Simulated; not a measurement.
BeS (wurtzite, P6_3mc) at seven volumes, the unnamed program at the PBEsol level (PAW), shape and atoms relaxed at each. One row is withheld.

```json
[
 {"V (Å³/atom)": "12.897", "P (GPa)": "10.91", "gap on the k-mesh (eV)": "3.04"},
 {"V (Å³/atom)": "13.322", "P (GPa)": "6.74", "gap on the k-mesh (eV)": "3.18"},
 {"V (Å³/atom)": "13.747", "P (GPa)": "3.13", "gap on the k-mesh (eV)": "3.32"},
 {"V (Å³/atom)": "14.172", "P (GPa)": "0.00", "gap on the k-mesh (eV)": "3.44"},
 {"V (Å³/atom)": "14.598", "P (GPa)": "-2.71", "gap on the k-mesh (eV)": "3.54"},
 {"V (Å³/atom)": "15.023", "P (GPa)": "?", "gap on the k-mesh (eV)": "?"},
 {"V (Å³/atom)": "15.448", "P (GPa)": "-7.09", "gap on the k-mesh (eV)": "3.74"}
]
```

Task: Fit the shown pressures and predict the withheld one.

Result: P = (3/2)B₀(x^(7/2) − x^(5/2))[1 + (3/4)(B′ − 4)(x − 1)] with x = (V₀/V)^(2/3). Least squares on the six rows gives V₀ = 14.173 Å³/atom, B₀ = 96.9 GPa, B′ = 3.78. At V = 15.023, x = 0.9619 and P = -5.06 GPa. The run itself gave -5.05 GPa.

Task: Do the same for the gap.

Result: A parabola in y = ln(V/V₀) gives E_g = 3.44 + (3.8)y + (-4)y² eV; at y = 0.0582 that is 3.65 eV. The run gave 3.65 eV.

The start of the workflow was typed in or built on a structure type; neither database checked (COD, Materials Project) lists it. COD files the formula under space group No. 216, so this cell is another polymorph or a model. Its standing as an ambient phase is unchecked. Symmetry was held in the PBEsol relaxation; phonons on a q-mesh show no instability.

Potentials: the earlier of the program's two PAW sets. The files were generated under PBE; for other functionals the program regenerates the frozen cores, and for LDA and PBEsol the local potential too.
